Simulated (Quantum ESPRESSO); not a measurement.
# Quadrupole interaction in LaBr3

```xyz
8
Lattice="7.9648 0.0000 0.0000 -3.9824 6.8977 0.0000 0.0000 0.0000 4.5119" Properties=species:S:1:pos:R:3 pbc="T T T"
Br     1.8703     2.0553     1.1280
Br    -0.8448     2.6474     3.3839
Br     5.2497     0.5921     1.1280
Br     2.1121     4.8424     3.3839
Br     4.8272     4.2504     1.1280
Br    -1.2673     6.3057     3.3839
La     0.0000     4.5985     1.1280
La     3.9824     2.2992     3.3839
```
The cell was made here from an entry of the Crystallography Open Database (unchecked): atoms relaxed with PBE in the measured cell (PBE without dispersion, pw.x of a modified build of Quantum ESPRESSO, symmetry kept).  Stability against distortions was not tested. The run has no spin polarisation.

Convention: |Vzz| is the largest principal value, η_Q = (Vxx − Vyy)/Vzz, |C_Q| = |eQVzz/h|. Cores are frozen. Against all-electron runs on small test molecules, this scheme's |Vzz| missed by −5 % on Br. La had no test against all-electron runs. Spin–orbit coupling is left out, a limit on La.

Quadrupole moments taken as inputs (sizes, barn, from the tables of PySCF and pymatgen): ⁷⁹Br 0.313, ¹³⁹La 0.2.

What do the calculations give at each independent site (field gradients by PBE PAW (JTH datasets; density from pw.x of Quantum ESPRESSO, gradients reconstructed from it by a script), 30 Ha, k-mesh 4×4×5 through Γ)?


| site | site symmetry | Vzz (10²¹ V/m²) | η_Q | ∣C_Q∣ (MHz) |
|---|---|---|---|---|
| Br (atoms 1, 2, 3, 4, 5, 6) | m | -8.54 | 0.61 | 64.6 (⁷⁹Br) |
| La (atoms 7, 8) | -6 | -3.62 | 0.00 | 17.5 (¹³⁹La) |
